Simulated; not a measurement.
CrAuS2 (R3m), DFT, PBE, all-electron LAPW, scalar-relativistic.

Command: `dft run input.yaml --threads 2 --pin off --max-ram 6144MiB --backend cpu --events-out ev --progress --plain --runs-dir out`

```yaml
crystal:
  lattice:
    - [1.74115, 1.0052534212, 7.1543333333]
    - [-1.74115, 1.0052534212, 7.1543333333]
    - [0.0, -2.0105068424, 7.1543333333]
  atoms:
    - { symbol: Cr, position: [0.3332666667, 0.3332666667, 0.3332666667], spin: 6.48 }
    - { symbol: S, position: [0.9403, 0.9403, 0.9403] }
    - { symbol: S, position: [0.7253, 0.7253, 0.7253] }
    - { symbol: Au, position: [0.8327, 0.8327, 0.8327] }
magnetization:
  spin_polarized: true
  initial_magnetization: 6.48
  spin_locking: { lock_magnetization: hard }
kpoints:
  mp_grid: { grid: [10, 10, 10] }
scf:
  occupations: { method: fermi_dirac, width: 0.1 }
  max_iter: 60
  n_extra_bands: 1
  lower_state_search: "off"
hamiltonian:
  xc: pbe
  pseudopotentials: { kind: all_electron, lapw: { basis_error: 0.001 } }
output:
  forces: true
  stress: true
  eigenvalues: false
```

**Question.** How does this run end?

**Answer.** The calculation finished and met its thresholds. Too few bands are carried for what is asked.
```
Warning: the band count 47 (scf.n_extra_bands) hosts the net moment |M| = 6.4800 μB (N_el = 85) but caps the reachable moment at 2·n_bands − N_el = 9.0000 μB, below the 55 bands that the automatic rule leaves for it — a moment growing past the seed, or the majority channel's smearing tail, pins there with fewer empty majority states than that count leaves; raise or omit scf.n_extra_bands unless the cap is intended
settings of this run that can trade accuracy for cost: output.eigenvalues: false. Do not mix this run's numbers with those of runs without the same settings; the input reference describes each key
LAPW: plane waves up to 9.049 Å⁻¹, error target 1.0e-3 eV per atom; small_component_spin mean_spin; S in spheres of 0.999 Å, 14 of its electrons in bands, Dirac shells []; Cr in spheres of 1.306 Å, 14 of its electrons in bands, Dirac shells []; Au in spheres of 1.306 Å, 43 of its electrons in bands, Dirac shells [] (how accurate: hamiltonian.pseudopotentials.lapw.basis_error, Limitations)
scf.n_extra_bands = 1 over 46 filled bands (N_el = 85.0): the run solves 47 bands
Engine: dft
Pseudopotentials: kind: all_electron
Pseudopotential: Cr, LAPW, valence charge 14, lapw/all_electron/scalar/gaussian/Cr, Koelling and Harmon's equation, gaussian nucleus
Pseudopotential: S, LAPW, valence charge 14, lapw/all_electron/scalar/gaussian/S, Koelling and Harmon's equation, gaussian nucleus
Pseudopotential: Au, LAPW, valence charge 43, lapw/all_electron/scalar/gaussian/Au, Koelling and Harmon's equation, gaussian nucleus
Functional definition: PBE
  parameter kappa = 0.804
  parameter beta = 0.06672455060314922
  exchange = pbe_x(kappa = kappa, mu = beta*pi^2/3)
  correlation = pbe_c(beta = beta)
Crystal: 4 atoms, lattice volume = 75.133 Å³
Basis set: ecut = 311.9825906815364 eV, 915 PW (Γ), FFT grids on a1−a3, a2−a3, a3, exchange–correlation at level 2
Bands: 47, of which v1, the nominal top of the filled ones, is band 43 counted from 1 (42 counted from 0)
Symmetry: 6 space group operations
Space group: R3m (ITA 160), of the structure as read, at distance tolerance 4.2e-5 Å
Magnetic group: BNS 160.65 (UNI 1295), of the structure as read, at distance tolerance 4.2e-5 Å
k-points: 116 of 1000 (time reversal used)
Non-local potential: Cr, projectors of the file, none
Non-local potential: S, projectors of the file, none
Non-local potential: Au, projectors of the file, none
Initial density: superposition of atomic densities (chi_scale 0.1, normalization cell, long waves kept (reshape's long-wave potential 0.49 eV rms))
Starting moments: Σ|m| = 6.48 μB on 1 of 4 sites
Initial wavefunctions: plane waves of lowest kinetic energy (no species holds an atomic orbital)
Functional: x = pbe(κ = 0.804, μ = 0.2195149727645171), c = pbe(β = 0.06672455060314922)
iter 1 solved again at ethr=2.18e-2 eV; its pass at ethr=1.00e-1 eV (dr2=1.86e1 eV) is discarded
SCF iter   1: F=—  HF=-567544.968128 eV  |F-HF|=—  |Δ(HF+E_count)|=         —  Δρ=6.18e-2 (↑2.79e-2 ↓6.18e-2)  dr2=1.86e1  dr2_m=5.62e-1  M=6.480 μB ∫|m|=6.480 μB  β_m=0.30  ethr=2.18e-2  ⟨swp⟩=2.0  Hψ=71150  notcnv=0
[...]
the basis was enlarged: its passes take 2.4 MiB over the memory plan, 2 of 2 planned eigensolver slots
[...]
SCF iter  11: F=—  HF=-567542.556624 eV  |F-HF|=—  |Δ(HF+E_count)|=   4.29e-7  Δρ=1.66e-5 (↑1.46e-5 ↓1.66e-5)  dr2=9.00e-7  dr2_m=3.39e-8  M=6.480 μB ∫|m|=6.480 μB  β_m=0.87  ethr=5.76e-9  ⟨swp⟩=2.0  Hψ=32405  notcnv=0
SCF iter  12: F=—  HF=-567542.556624 eV  |F-HF|=—  |Δ(HF+E_count)|=   2.72e-7  Δρ=6.94e-6 (↑4.72e-6 ↓6.94e-6)  dr2=2.44e-7  dr2_m=3.27e-9  M=6.480 μB ∫|m|=6.480 μB  β_m=0.94  ethr=1.06e-9  ⟨swp⟩=3.0  Hψ=34559  notcnv=0
SCF iter  13: F=-567542.556624 eV  HF=-567542.556624 eV  |F-HF|=1.06e-8  |Δ(HF+E_count)|=   9.31e-9  Δρ=1.81e-6 (↑1.59e-6 ↓1.81e-6)  dr2=1.71e-8  dr2_m=2.36e-10  M=6.480 μB ∫|m|=6.480 μB  ethr=2.88e-10  ⟨swp⟩=2.1  Hψ=32407  notcnv=0
SCF 1 converged in 13 iterations: F = -567542.556624 eV  dr2 = 1.71e-8
SCF converged after 13 iterations
Stability checked in part: among states of this total moment the steps that led to this state did not find it unstable. No probe was made; neither looks for a lower state of another moment (fixed_total_moment; see scf.lower_state_search)
Magnetization: 6.4800 μB (45.7400 up, 39.2600 down)
Absolute magnetization: 6.4802 μB (∫|ρ↑−ρ↓|)
Spin contamination: 0.0112 ħ² per cell (⟨S²⟩ above its minimum at these occupations)
Per-site moments (μB) at R_I (Å): [(3.8054761196548768, 1.3063747400652637), (0.4377118083543401, 0.9987514255749398), (0.4258570075301309, 0.9987514255749398), (0.6300198916610995, 1.3063747400652637)]
Free energy (F): -567542.556624 eV
Harris-Foulkes:  -567542.556624 eV  (|F-HF|=1.06e-8)
Internal energy: -567542.426784 eV  (E = F + TS)
E sigma→0 (E₀):  -567542.491704 eV
Entropy (-TS):   -0.129839 eV (-32.460 meV/atom)
Fermi energy:    12.333651 (↑ 14.513702, ↓ 10.153600) eV
--- Per-component energies (eV) ---
  E_band       = -7019.772760
  E_kinetic    = 640284.508512
  E_xc         = -12642.637785
  E_electrostatic = -1195184.297512  (all electrons and nuclei)
  E_smearing   = -0.129839  (= −TS)
  E_closure    = 0.000000  (closes the sum)
  E_atoms      = -567525.071392  (free atoms, spherical and without spin; not in F)
  Σ components = -567542.556624   (vs F -567542.556624, Δ=0.00e0)
  Basis errors (estimates in eV, not in F): energy 3.9e-4 per atom: plane waves 3.3e-4 (2.6e-4 summed), levels above the bands 4.3e-8, relativity 2.5e-8, radial functions 5.2e-5, core shells 3.3e-7; eigenvalues (radial functions only) 1.5e-6; not estimated: angular momenta, meshes, grids; target (lapw.basis_error) 1.0e-3; muffin-tin radii S 0.999 Å, Cr 1.306 Å, Au 1.306 Å
--- Forces (eV/Å), atoms counted from 1 ---
  atom   1  Cr     0.00000000    -0.00000000    -0.04880529
  atom   2  S      0.00000000    -0.00000000    -1.49843291
  atom   3  S      0.00000000     0.00000000     1.49727459
  atom   4  Au     0.00000000     0.00000000     0.04995486
  max |Σ_I F_I| component: 8.74e-6 eV/Å
--- Stress (GPa, compression-positive) ---
       12.788289      -0.000000      -0.000000
       -0.000000      12.788289       0.000000
       -0.000000       0.000000      15.631377
  P = ⅓ Tr σ = 13.7360 GPa (137.360 kbar)
settings of this run that can trade accuracy for cost: output.eigenvalues: false. Do not mix this run's numbers with those of runs without the same settings; the input reference describes each key
```

Timing: the run behind this (4 atoms in its input) took 4.8 min of wall time on 2 threads of Arm Neoverse V2, with a peak memory of 1.4 GiB. The machine was shared with other jobs. The program was a development build.
